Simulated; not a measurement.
Starting cell, Sn (beta-Sn type, space group I4_1/amd):

```
CELL_PARAMETERS angstrom
     -2.91656     2.91656     1.57902
      2.91656    -2.91656     1.57902
      2.91656     2.91656    -1.57902
ATOMIC_POSITIONS crystal
  Sn 0.75000 0.25000 0.50000
  Sn 0.00000 0.00000 0.00000
```

Scan: atom 2 (Sn, nearest neighbour Sn at 3.022 Å; its periodic images, 3.158 Å or more away, move with it) is displaced towards the nearest neighbour, direction (-0.965, 0.000, -0.261) in Cartesian axes, by s. The other atoms stay.

Level of theory: PBEsol (plane waves to 420 eV, PAW, scalar-relativistic). k mesh 13×13×13 (Γ-centred), Fermi-Dirac smearing 0.05 eV. E stands for the smeared free energy. With partly filled bands, energies and forces of such displacements shift with the k mesh and the smearing. Sn was relaxed with its symmetry unable to fall. The PAW data are the program's earlier set. ΔE is measured from the undisplaced structure.

Question: Give the computed ΔE (meV/cell) at s (Å) = -0.910, -0.182, 0.182, 0.546, 0.728.

Answer: 
| s (Å) | ΔE (meV/cell) |
|---|---|
| -0.910 | 2187 |
| -0.182 | 58 |
| 0.182 | 67 |
| 0.546 | 881 |
| 0.728 | 2009 |

(For displaced atoms, the force is minus the slope of the energy, and its curvature is a force constant, which sets phonon frequencies.)
